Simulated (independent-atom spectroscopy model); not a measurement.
# LiLa₂SbO₆: X-ray fluorescence

Material: LiLa₂SbO₆, density 6.271 g/cm³ (from a DFT-relaxed cell). Calculated with the Sherman equation for a thick sample under monochromatic light: primary fluorescence only, ideal detector. Only a fixed set of main lines is modelled (Kα, Kβ; from Sc Lℓ, Lη, Lα, Lβ1-4,6,15, Lγ1-3; from Gd Mα and Mβ, which are rough), and Siegbahn partners within 80 eV are merged at their weighted mean. Lines under 1 keV or 0.3 % are left out.

Input settings:

```yaml
task: "xrf"
elements: ["Li", "La", "Sb", "O"]
counts: [1, 2, 1, 6]
density: 6.271   # g/cm^3
photon_energy: 59.54   # keV
incidence_angle: 45   # deg
take_off_angle: 45   # deg
```

Conditions: 59.54 keV photons, incidence 45°, take-off 45° from the surface.

```
energy (keV)  assignment  relative intensity  depth (μm)
       4.649    La Lα1,2                0.56         2.7
       5.042      La Lβ1                0.33         3.1
      26.111      Sb Kα2                18.8          63
      26.359      Sb Kα1                35.6          64
      29.710    Sb Kβ1,3                12.1          77
      30.393      Sb Kβ2                 2.4          79
      33.034      La Kα2                53.3          58
      33.442      La Kα1               100.0          59
      37.720      La Kβ3                12.2          72
      37.801      La Kβ1                23.7          72
      38.728      La Kβ2                 8.0          74
```

The depth is the 1/e sampling depth of each line in this geometry.

No peak is listed for Li, O: its lines are not excited, lie outside the range or fall under the cut.
